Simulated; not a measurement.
# Is this KTiPb stable against decomposition?

These are results of DFT PBE, scalar-relativistic, plane waves, PAW, not measurements. All cells share a 420 eV cutoff and Γ-centred k meshes spaced at most about 0.3 Å⁻¹ (about 0.25 or finer for metals, 2π included). Spin is collinear in cells that carry moments; the others ran without spin or lost their moments.

The zero of energy is the elements' standard structures at the same level; no fitted shifts are applied.

Temperature and zero-point effects are left out. Spin–orbit coupling, which can matter for Pb, is left out. The magnetic state reached may not be the lowest.

The competitors are the elements and 5 reference phases of this chemical system (from databases or known types: K5Pb24, KPb, KPb2, KPb3, Ti3Pb), relaxed at the same level; some compounds that the Crystallography Open Database lists (K4Pb9) aren't among them, so the margin is a lower bound.

The candidate was reached from: YHSe type (P-6m2).

```cif
data_structure
_symmetry_space_group_name_H-M 'P-6m2'
_symmetry_Int_Tables_number 187
_cell_length_a 5.4068
_cell_length_b 5.4068
_cell_length_c 3.2116
_cell_angle_alpha 90.000
_cell_angle_beta 90.000
_cell_angle_gamma 120.000
_cell_volume 81.31
loop_
_atom_site_label
_atom_site_type_symbol
_atom_site_symmetry_multiplicity
_atom_site_Wyckoff_symbol
_atom_site_fract_x
_atom_site_fract_y
_atom_site_fract_z
_atom_site_occupancy
K1 K 1 a 0.00000 0.00000 0.00000 1
Ti1 Ti 1 c 0.33333 0.66667 0.00000 1
Pb1 Pb 1 f 0.66667 0.33333 0.50000 1
```

The lowest competing mixture at this composition:

```csv
phase,space group,source,share of atoms,ΔE_f (eV/atom)
Ti,-,element,0.3333,-0.0055
KPb,I4_1/acd (No. 142),Materials Project,0.6667,-0.244
```

The lowest database cell of Ti (-0.0055) lies slightly below the reference, hence the non-zero entry.

Q: What are the hull's energy here, the candidate's formation energy and its margin?

A: The hull lies at -0.165 eV/atom, the weighted sum of the last column. The candidate has 0.601 eV/atom, which is at least 0.77 eV/atom above it. The candidate matches no cell in the subsets of the Crystallography Open Database and the Materials Project at hand. The margin is far too high for a likely synthesis. It carries parallel moments up to 1.7 μB, small opposite ones on other atoms.
